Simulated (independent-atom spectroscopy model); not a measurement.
Calculated: angle-resolved photoelectron peak ratio of a uniform film on a substrate, with effective attenuation lengths from TPP-2M inelastic mean free paths (nominal band gaps) corrected for elastic scattering by the single-scattering albedo, Dirac-Hartree-Slater cross sections, magic-angle geometry in the dipole approximation. Angles are from the surface normal. Film In₂O₃ (6.93 g/cm³) on Si (2.33 g/cm³), photon energy 1486.7 eV, peaks In 3d5/2 (film) and Si 2s (substrate).

Attenuation lengths: 1.54 nm for the film peak in the film, 1.90 nm for the substrate peak in the film and 2.75 nm in the substrate.

Question: The model is R = R∞·[1 − exp(−d/(L_f cos θ))]/exp(−d/(L_s cos θ)), with L_f and L_s the lengths of the film and substrate peaks in the film, and R∞ = 4.630 the ratio of the two bulk signals. How thick is the film?

```tsv
emission angle (°)	film/substrate ratio
0	1.16
10	1.18
20	1.24
30	1.36
40	1.55
45	1.70
50	1.89
55	2.15
```

Answer: d = 0.36 nm. At normal emission 1 − exp(−d/L_f) = 0.208 and exp(−d/L_s) = 0.828, which gives R ≈ 1.16.
